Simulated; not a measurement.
Polymorphs of SiC, each relaxed with plane-wave PAW r²SCAN:

A: 6H polytype (P6_3mc)
a = 3.078 Å, b = 3.078 Å, c = 15.107 Å, α = 90.00°, β = 90.00°, γ = 120.00°

```csv
atom,site,symmetry,x,y,z
Si,2b,3m.,0.6667,0.3333,0.3330
Si,2b,3m.,0.3333,0.6667,0.1665
Si,2a,3m.,0.0000,0.0000,0.4997
C,2a,3m.,0.0000,0.0000,0.3744
C,2b,3m.,0.6667,0.3333,0.2080
C,2b,3m.,0.3333,0.6667,0.0415
```

B: wurtzite (P6_3mc)
a = b = 3.075 Å, c = 5.048 Å, α = β = 90.00°, γ = 120.00°

```tsv
atom	site	symmetry	x	y	z
Si	2b	3m.	0.6667	0.3333	0.0005
C	2b	3m.	0.3333	0.6667	0.1247
```

Q: Put the candidates in order of energy per atom at 0 K, lowest first, for r²SCAN.

A: A (+0 meV/atom), B (+4 meV/atom)

Q: Give each one's gap.

A: A 2.39 eV; B 2.65 eV.

6H (A) is one of the common polytypes of SiC at ambient conditions; wurtzite (2H, B) is rare. All cells were relaxed under the symmetry of their starts (and spin orders); stability against distortions was not tested throughout.

Energies hold the estimated change up to a 700 eV cutoff; steps of a few meV lie near the error of the meshes.

Potentials: the later of the program's two PAW sets.
